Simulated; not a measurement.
Formation energies at 0 K from PBE in a plane-wave PAW code, against the elements in the same set-up, with no fitted corrections:

```tsv
phase	ΔH_f (eV/atom)
HfNi2, cubic Laves (MgCu2 type)	-0.478
Hf2Ni, I4/mcm (Ni on 4a, Hf on 8h)	-0.333
```

**Question.** Is HfNi, Cmcm (Hf on 4c, Ni on 4c) stable against these phases and the elements? Estimate its formation energy too.

**Answer.** Its ΔH_f is -0.507 eV/atom. The lowest competing mixture is 0.50 Hf2Ni + 0.50 HfNi2 (fractions of atoms) at -0.406 eV/atom, so it lies 102 meV/atom below it and is stable within this set. The full set behind this holds at least three quarters of the ordered compounds of these elements in the selection from the Crystallography Open Database that was checked; others could change the result.

Standing as an ambient phase not checked: HfNi, Cmcm (Hf on 4c, Ni on 4c); HfNi2, cubic Laves (MgCu2 type); Hf2Ni, I4/mcm (Ni on 4a, Hf on 8h). Began spin-polarised and lost the moments: HfNi2, cubic Laves (MgCu2 type); Hf2Ni, I4/mcm (Ni on 4a, Hf on 8h). All cells were relaxed under the symmetry of their starts (and spin orders); stability against distortions was not tested throughout. Rows with no word on spin ran without spin polarisation. Scalar-relativistic: spin–orbit coupling is off unless named, which matters more the heavier the elements.

Potentials: the later of the program's two PAW sets.

Formation energies count from the lowest solids of the elements computed at the same level, not from gases.
